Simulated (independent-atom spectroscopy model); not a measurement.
ThSi₂: electron backscattering and penetration

Material: ThSi₂, density 7.829 g/cm³ (from a cell in the Crystallography Open Database). Monte Carlo simulation with 6000 electron tracks, free-atom Dirac elastic cross sections and the Joy-Luo stopping power; no straggling, secondaries or channelling.

Beam tilt 60° from the normal.

| beam (keV) | backscatter coefficient | mean exit energy / beam energy | depth holding 99 % of tracks (nm) | median deposition depth (nm) | radius holding 90 % of exits (nm) |
| --- | --- | --- | --- | --- | --- |
| 2 | 0.54 | 0.74 | 41 | 8.6 | 24 |
| 5 | 0.56 | 0.78 | 140 | 34 | 81 |
| 7 | 0.57 | 0.80 | 230 | 56 | 130 |

Run: 0.49 s of CPU time on 1 thread of Intel(R) Xeon(R) Processor @ 2.60GHz (shared host), peak memory 0.87 GiB.
